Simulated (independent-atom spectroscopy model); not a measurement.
# X-ray reflectivity of Ta / InP

Calculated: specular X-ray reflectivity by Parratt recursion with Névot-Croce roughness and Henke factors; no beam divergence or background; θ is the grazing angle of incidence, not 2θ. Photon energy 8047.8 eV; layers from the top.

```tsv
layer	density (g/cm³)	thickness (nm)	roughness of its top (nm)
Ta	16.58	2.45	0.81
InP	4.81	substrate	0.82
```

(θ (°), log₁₀ R): (0.100, -0.02), (0.150, -0.03), (0.200, -0.05), (0.250, -0.07), (0.300, -0.17), (0.350, -0.42), (0.400, -0.60), (0.450, -0.75), (0.500, -0.90), (0.550, -1.03), (0.600, -1.17), (0.650, -1.30), (0.700, -1.44), (0.750, -1.58), (0.800, -1.71), (0.850, -1.86), (0.900, -2.00), (0.950, -2.15), (1.000, -2.30), (1.050, -2.46), (1.100, -2.62), (1.150, -2.78), (1.200, -2.96), (1.250, -3.14), (1.300, -3.33), (1.350, -3.52), (1.400, -3.73), (1.450, -3.95), (1.500, -4.18), (1.550, -4.42), (1.600, -4.69), (1.650, -4.97), (1.700, -5.27), (1.750, -5.59), (1.800, -5.90), (1.850, -6.17), (1.900, -6.31), (1.950, -6.35), (2.000, -6.35), (2.050, -6.35), (2.100, -6.37), (2.150, -6.41), (2.200, -6.47), (2.250, -6.55), (2.300, -6.65), (2.350, -6.75), (2.400, -6.87), (2.450, -7.00), (2.500, -7.15), (2.550, -7.30), (2.600, -7.46), (2.650, -7.63), (2.700, -7.81), (2.750, -8.00), (2.800, -8.19), (2.850, -8.40), (2.900, -8.61), (2.950, -8.83)

The reflectivity stays below one half from 0.35° on. Away from its ends the grid shows no minima deeper than 0.02 in log₁₀ R, and log₁₀ R is -8.8 at 2.95°.
